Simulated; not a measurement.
Values for one crystal, relaxed and computed with PBEsol in a plane-wave PAW code; other levels are named.

```yaml
volume_per_atom: 10.43 Å³
electronic_character: metallic (no gap)
Formation energy from the elements (no fitted shifts): -0.38 eV/atom
Density of states at the Fermi level: 0.34 states/eV per atom (mean over ±0.08 eV)
Bulk modulus (Birch–Murnaghan fit): 240 GPa
Pressure derivative B′: 4.4
```

Task: Which compound is it?
(A) Si2Ru, P4/mmm (Si on 2h, Ru on 1a)
(B) AlB2Ru2, Cmmm (Al on 2a, Ru on 4j, B on 4i)
(C) AlRu2C, P6_3/mmc (Al on 2d, Ru on 4f, C on 2a)
(D) AlBW, Cmcm (W on 4c, Al on 4c, B on 4c)

Result: B, AlB2Ru2, Cmmm (Al on 2a, Ru on 4j, B on 4i)

The start of the workflow was typed in or built on a structure type; neither database checked (COD, Materials Project) lists it. Whether it is the stable phase at ambient conditions was not checked. Symmetry was held in the PBEsol relaxation; its stability against distortions is not shown here. No spin polarisation was allowed. The volume moved by 16 % from the start of the relaxation. The references are the lowest solids computed at this level, not always the standard phases. Scalar-relativistic: spin–orbit coupling is off unless named, which matters more the heavier the elements.

Potentials: the later of the program's two PAW sets.
